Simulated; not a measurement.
Question: Monolayer W2NTe2 (M2XT2 MXene (hcp sites)-type, P-3m1 in the vacuum cell, 5 atoms) is relaxed with plane-wave PAW r²SCAN+D4. What in-plane lattice and thickness result?

Answer: a = 3.218 Å; 6.45 Å between the outermost nuclei.

Electronic character: metallic. Work function: 3.48 eV. Gap with spin–orbit coupling: none. Bader charges: Te -0.28, W +1.09, N -1.61 e.

The layer was typed in or built on a layer type; whether it exists free-standing was not checked. The r²SCAN+D4 relaxation kept the symmetry of its start; whether a distortion lowers the energy is not shown. The workflow began spin-polarised and lost its moments. Scalar-relativistic: spin–orbit coupling is off unless named, which matters more the heavier the elements.

Potentials: the later of the program's two PAW sets.
